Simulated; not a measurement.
Given:

FeGe:
```yaml
crystal:
  lattice:
    - [4.59619, 0.00000, 0.00000]
    - [0.00000, 4.59619, 0.00000]
    - [0.00000, 0.00000, 4.59619]
  atoms:
    - { symbol: Ge, position: [0.84197, 0.84197, 0.84197] }
    - { symbol: Ge, position: [0.65803, 0.15803, 0.34197] }
    - { symbol: Ge, position: [0.34197, 0.65803, 0.15803] }
    - { symbol: Ge, position: [0.15803, 0.34197, 0.65803] }
    - { symbol: Fe, position: [0.13619, 0.13619, 0.13619] }
    - { symbol: Fe, position: [0.36381, 0.86381, 0.63619] }
    - { symbol: Fe, position: [0.63619, 0.36381, 0.86381] }
    - { symbol: Fe, position: [0.86381, 0.63619, 0.36381] }
```
The run is spin-polarised.

This is the PBEsol-relaxed structure.

Q: All from PBEsol in a plane-wave PAW code, unless another level is named. Give the magnetic order.

A: ferromagnetic.

Space group P2_13. The cell was relaxed with PBEsol under the symmetry of its start. Magnetic state: ferromagnetic, chosen from 4 collinear starts compared on coarse meshes (ties went to the first, and starts can fall back to one state), not a proven ground state.

Potentials: the later of the program's two PAW sets.
